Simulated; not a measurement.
**SbPb: distorted cells**

All numbers below come from DFT PBE, scalar-relativistic, plane waves, PAW.

Plane waves to 420 eV, a k mesh through Γ of 10×10×10 on the computed 2-atom cell and Gaussian smearing (0.10 eV); no spin polarisation.

Reference cell:

```
Sb Pb
1.0
     0.00000    3.16124    3.16124
     3.16124    0.00000    3.16124
     3.16124    3.16124    0.00000
Sb Pb
1 1
Direct
  0.50000 0.50000 0.50000
  0.00000 0.00000 0.00000
```

Each variant moves atoms of this cell by the vectors given, if any (Å), and then applies a symmetric strain (tensor components, Cartesian axes). The reference cell isn't relaxed at this level. Energies are per atom at zero smearing, counted from the lowest variant. Pressure is positive in compression.

1. no strain; moves: Sb1 (0.064, -0.125, -0.053)
2. strain (xx yy zz yz xz xy, %) -5.17 3.83 -5.17 0.00 0.00 0.00
3. strain (xx yy zz yz xz xy, %) -1.35 0.97 3.75 1.69 4.00 1.82; moves: Sb1 (-0.203, 0.045, 0.138); Pb2 (0.203, -0.045, -0.138)
4. strain (xx yy zz yz xz xy, %) 5.04 4.35 3.20 0.30 -0.21 -0.17; moves: Sb1 (0.028, 0.112, 0.222); Pb2 (-0.028, -0.112, -0.222)
5. no strain; moves: Pb2 (0.069, 0.181, -0.114)

```csv
result,ΔE (meV/atom),P (GPa),largest force (eV/Å)
A,14.4,1.92,0.44
B,0.0,1.55,0.31
C,83.3,6.15,0.00
D,144.0,2.96,1.59
E,119.3,-0.36,1.19
```

(1) Which variant gave which result?

Spin–orbit coupling is left out, which can shift energies with elements as heavy as these.

Results:

(1) A is 5, B is 1, C is 2, D is 3, E is 4.

Cost: 5 timed runs behind this (PBE single point; inputs of 2 atoms) took 3.8 to 52 s of wall time each (median 34 s), on one thread (processor not recorded). The program was a development build.
